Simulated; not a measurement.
AlB$_{2}$:
Space group P6/mmm (No. 191); a = b = 2.974 Å, c = 3.229 Å, α = β = 90.00°, γ = 120.00°

```json
[
 {"atom": "Al", "site": "1a", "symmetry": "6/mmm", "x": "0.0000", "y": "0.0000", "z": "0.0000"},
 {"atom": "B", "site": "2d", "symmetry": "-6m2", "x": "0.3333", "y": "0.6667", "z": "0.5000"}
]
```

Relaxed with LDA.

**Question.** Decompose the optical modes at the zone centre into irreducible representations, and say which are infrared and Raman allowed.

**Answer.** Point group 6/mmm: Γ_opt = A2u + B1g + E1u + E2g. Infrared: A2u, E1u. Raman: E2g.

**Question.** Assign frequencies (DFPT, LDA in a plane-wave PAW code).

**Answer.** E1u 303, A2u 432, B1g 513, E2g 997 cm⁻¹.

Subscripts of B labels follow the axes of the standard setting.

Symmetry was held in the LDA relaxation; of distortions, only those at the zone centre were tested. As this level gives no gap, phonon frequencies hold no LO–TO term and depend on the k-mesh and smearing (Fermi–Dirac, 0.1 eV here).

Potentials: the later of the program's two PAW sets.
